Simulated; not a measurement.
Computed with an electronic-structure code, DFT PBE+D3(BJ), scalar-relativistic, plane waves, PAW. All cells share a 420 eV cutoff and Γ-centred k meshes spaced at most about 0.3 Å⁻¹ (2π included). No spin polarisation.

All energies are static (0 K, no zero-point motion).

Two forms of InSF were relaxed alike.

1. Space group P3m1 (No. 156), trigonal, a = 3.720 Å, c = 4.913 Å. In is surrounded by 3 F at 2.41 Å and 3 S at 2.49 Å; S has 3 In at 2.49 Å; around F lie 3 In at 2.41 Å.

2. Space group Cm (No. 8), monoclinic, a = 7.075 Å, b = 3.539 Å, c = 4.918 Å, β = 93.0°. In has 2 F at 2.23 Å and 3 S at 2.48–2.52 Å; S is surrounded by 3 In at 2.48–2.52 Å; F has 2 In at 2.23 Å.

**Question.** Which would you expect to be lower, and how large is the difference?

**Answer.** Cell 2 is lower, by 18 meV/atom. Cell 1 has space group P3m1 (No. 156), 19.6 Å³/atom and a gap of 1.20 eV on its mesh; cell 2 has space group Cm (No. 8), 20.5 Å³/atom and a gap of 1.15 eV. Counting F or S atoms around In (for each partner element, those within 1.25 times its shortest distance or 1.15 times the sum of covalent radii, where it is the nearest in units of that sum or under 1.3; a plus sign parts groups by distance over the sum of covalent radii), cell 1 has In 3+3 and cell 2 has In 5. Origin: cell 1, invented; cell 2, invented, then shaken at random and relaxed again. Shaken at random and relaxed again, cell 1 falls into cell 2, 18 meV/atom lower, so it is a saddle point or a shallow minimum.

Kohn–Sham gaps at this level usually fall short of measured ones. Cells without such a test can be saddle points.
